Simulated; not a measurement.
FGe$_{2}$:
```
FGe2
1.0
    4.14851     0.00000     0.00000
   -2.07425     3.59271     0.00000
    0.00000     0.00000    41.00000
Ge F
4 2
Direct
  0.66667   0.33333   0.45176
  0.00000   0.00000   0.46963
  0.00000   0.00000   0.53037
  0.33333   0.66667   0.54824
  0.66667   0.33333   0.40878
  0.33333   0.66667   0.59122
```
Free-standing layer in the xy plane with vacuum along z and no interaction between images.

Relaxed with PBE.

### Question
All from PBE (plane waves, PAW), unless another level is named. Give the electronic character.

### Answer
no gap, with almost no states at the Fermi level.

### Question
And the work function?

### Answer
7.07 eV.

### Question
And the gap with spin–orbit coupling?

### Answer
about 0.07 eV on the mesh and path.

Space group P-3m1 (diamond (111) sheet of 2 bilayers). The layer was typed in or built on a layer type; whether it exists free-standing was not checked. The cell was relaxed with PBE under the symmetry of its start; whether a distortion lowers the energy is not shown. A small band overlap can be real or an error of a semilocal functional. Spin–orbit coupling is left out wherever it is not named.

Potentials: the later of the program's two PAW sets.
